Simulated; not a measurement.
Relaxed-ion elastic tensor of ZrO₂ in space group Pca2_1 (No. 29; Zr on 4a, O on 4a, O on 4a) in GPa (Voigt order), LDA (plane waves, PAW); density 6.22 g/cm³, 10.96 Å³ per atom.

```
 406   168   130   0.0   0.0   0.0
 168   395   133   0.0   0.0   0.0
 130   133   373   0.0   0.0   0.0
 0.0   0.0   0.0  87.3   0.0   0.0
 0.0   0.0   0.0   0.0  94.8   0.0
 0.0   0.0   0.0   0.0   0.0   132
```

**Question.** Is the crystal mechanically stable?

**Answer.** Yes: the smallest eigenvalue of C is 87.3 GPa.

**Question.** Work out the Voigt, Reuss and Hill averages.

**Answer.** K_V = 226, K_R = 225, K_H = 226; G_V = 112, G_R = 109, G_H = 111 GPa.

**Question.** Give Young's modulus, Poisson's ratio, Pugh's ratio and the universal anisotropy index.

**Answer.** E = 9KG/(3K + G) = 285 GPa; ν = 0.29; K/G = 2.04 (ductile by the Pugh limit of 1.75); A_U = 5G_V/G_R + K_V/K_R − 6 = 0.16.

**Question.** Estimate the sound speeds and the Debye temperature.

**Answer.** v_l = √((K + 4G/3)/ρ) = 7740 m/s, v_t = √(G/ρ) = 4220 m/s, mean 4700 m/s; Θ = (h/k)(3n/4πV)^(1/3) v_m = 631 K.

**Question.** Solve the Christoffel equation for the three sound speeds along x, y, z.

**Answer.** Eigenvalues of C_ijkl n_j n_l equal ρv² (piezoelectric stiffening left out). In km/s, slowest first: x 3.90, 4.60, 8.08; y 3.75, 4.60, 7.96; z 3.75, 3.90, 7.74.

**Question.** How much does each axis shrink under pressure?

**Answer.** Linear compressibilities β_i = Σ_j S_ij (j = 1 to 3): x 1.3, y 1.4, z 1.7 per TPa.

The cell was relaxed with LDA under the symmetry of its start. No spin polarisation was allowed.

Potentials: the later of the program's two PAW sets.
